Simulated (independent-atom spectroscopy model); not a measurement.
**NaNb₂O₄: ion backscattering**

Material: NaNb₂O₄, density 4.946 g/cm³ (from a DFT-relaxed cell). Calculated for a thin film: kinematic factor at the mean atomic weight, Rutherford cross section in the laboratory frame with L'Ecuyer screening, area = atoms × cross section. Energy loss, isotope splitting and nuclear resonances are left out, resolution is ideal, and atoms about as light as the ion give no peak.

Conditions: 2.3 MeV ⁴He ions, scattering angle 165°.

```csv
energy (keV),assignment,relative intensity,kinematic factor,cross section (b/sr)
842,O,6.8,0.3659,0.0572
1152,Na,3.4,0.5007,0.115
1941,Nb,100.0,0.8441,1.69
```

Question: How do the shares of the listed intensity compare with the atomic fractions?

Answer: Nb: 90.7 % of the intensity, 28.6 % of the atoms; O: 6.2 % of the intensity, 57.1 % of the atoms; Na: 3.1 % of the intensity, 14.3 % of the atoms. The Rutherford cross section grows roughly as Z².
